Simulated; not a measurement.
**From formation energies to a reaction energy: Al2Ga3N5**

These are results of an electronic-structure code, DFT PBE, scalar-relativistic, plane waves, PAW, not measurements. All cells share a 420 eV cutoff and Γ-centred k meshes spaced at most about 0.3 Å⁻¹ (2π included). No spin polarisation.

Energies over the elements count from the elements' standard structures at the same level (N₂ as a molecule), with no fitted energy shifts.

Temperature and zero-point effects are left out.

A trial structure of Al2Ga3N5 (reached from: Al and Ga ordered on rock salt sites; relaxed: space group R-3m (No. 166), a = 2.962 Å, c = 36.336 Å) has a formation energy of -0.438 eV/atom. At its composition the lowest mixture among the elements and 8 reference phases computed alike (others may be missing) consists of these:

| phase | source | ΔE_f (eV/atom) |
| --- | --- | --- |
| AlN (P6_3mc) | COD | -1.368 |
| GaN (P6_3mc) | Materials Project | -0.443 |

Problem. Write the balanced decomposition and find its energy per atom, per formula unit and per mole of formula units.

Solution. Balancing Al, Ga and N gives Al2Ga3N5 → 2 AlN + 3 GaN. The left side holds 10 atoms, and the products take 4/10 (AlN) and 6/10 (GaN) of them. The mixture therefore lies at 4/10 × (-1.368) + 6/10 × (-0.443) = -0.813 eV/atom. The reaction energy is -0.813 − (-0.438) = -0.375 eV/atom. Times 10 atoms that is -3.750 eV per Al2Ga3N5, and times 96.485 it is -362 kJ per mole of Al2Ga3N5. Decomposition is downhill, so the trial structure is unstable against this mixture.
